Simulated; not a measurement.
# RaTe in the WC-type structure

Computed with an electronic-structure code (plane waves, PAW, 600 eV cutoff): PBEsol, scalar-relativistic, no spin polarisation, 6×6×6 k-mesh, Gaussian smearing of 0.05 eV. The datasets are the program's generated set soft_2.

```cif
data_structure
_symmetry_space_group_name_H-M 'P 1'
_symmetry_Int_Tables_number 1
_cell_length_a 4.8447
_cell_length_b 4.8447
_cell_length_c 4.4531
_cell_angle_alpha 90.000
_cell_angle_beta 90.000
_cell_angle_gamma 120.000
_cell_volume 90.52
loop_
_atom_site_label
_atom_site_type_symbol
_atom_site_fract_x
_atom_site_fract_y
_atom_site_fract_z
_atom_site_occupancy
Ra1 Ra 0.00000 0.00000 0.00000 1
Te1 Te 0.66667 0.33333 0.50000 1
```

This is a trial structure: the heavier alkaline earths' oxides and chalcogenides take the rock-salt structure.

**Question.** Which orbitals make up the states within about 0.6 eV of the valence edge?

**Answer.** Te 5p 97 % (shares among the projected shells); the gap is 1.45 eV. The projected shells catch only 8 % of the states at the conduction edge, which lie mostly on empty orbitals that aren't projected.

Density of states (tetrahedra, averaged over 0.5 eV; states/eV per cell of 2 atoms; energy in eV from the Fermi level; projections on Löwdin-orthogonalised atomic orbitals, summed over sites):

| E | total | Te 5p | Ra 7s | Ra 6p | Te 5s |
| --- | --- | --- | --- | --- | --- |
| -3.60 | 0.0 | 0.0 | 0.0 | 0.0 | 0.0 |
| -3.10 | 0.5 | 0.4 | 0.1 | 0.0 | 0.0 |
| -2.60 | 3.1 | 2.5 | 0.4 | 0.1 | 0.0 |
| -2.10 | 1.9 | 1.7 | 0.1 | 0.0 | 0.0 |
| -1.60 | 5.4 | 4.9 | 0.0 | 0.1 | 0.0 |
| -1.10 | 1.1 | 1.0 | 0.0 | 0.0 | 0.0 |
| -0.60 | 0.0 | 0.0 | 0.0 | 0.0 | 0.0 |
| -0.10 | 0.0 | 0.0 | 0.0 | 0.0 | 0.0 |
| 0.40 | 0.0 | 0.0 | 0.0 | 0.0 | 0.0 |
| 0.90 | 0.1 | 0.0 | 0.0 | 0.0 | 0.0 |
| 1.40 | 1.3 | 0.0 | 0.1 | 0.0 | 0.0 |
| 1.90 | 2.6 | 0.1 | 0.6 | 0.0 | 0.0 |
| 2.40 | 0.5 | 0.0 | 0.1 | 0.0 | 0.0 |
| 2.90 | 2.1 | 0.1 | 0.2 | 0.0 | 0.0 |
| 3.40 | 3.3 | 0.1 | 0.3 | 0.0 | 0.0 |
| 3.90 | 3.2 | 0.1 | 0.3 | 0.0 | 0.0 |
| 4.40 | 2.3 | 0.1 | 0.2 | 0.0 | 0.0 |
| 4.90 | 3.0 | 0.1 | 0.2 | 0.0 | 0.0 |

Formal charges Ra²⁺, Te²⁻ balance and leave closed shells on every ion, so a band insulator is expected, and the gap is 1.45 eV.

Semilocal functionals underestimate band gaps, commonly by a third or more. No spin–orbit coupling, a notable omission for heavy elements.

Time and hardware: a run of the PBEsol single point behind this (2 atoms in its input) took 17 s of wall time on 4 threads of Arm Neoverse V1, with a peak memory of 0.74 GiB. Command: `dft run input.yaml --threads 4 --pin off --max-ram 4096MiB --backend cpu --events-out ev --progress --plain --runs-dir out`. The host was shared, so the time is rough. The program was a development build.
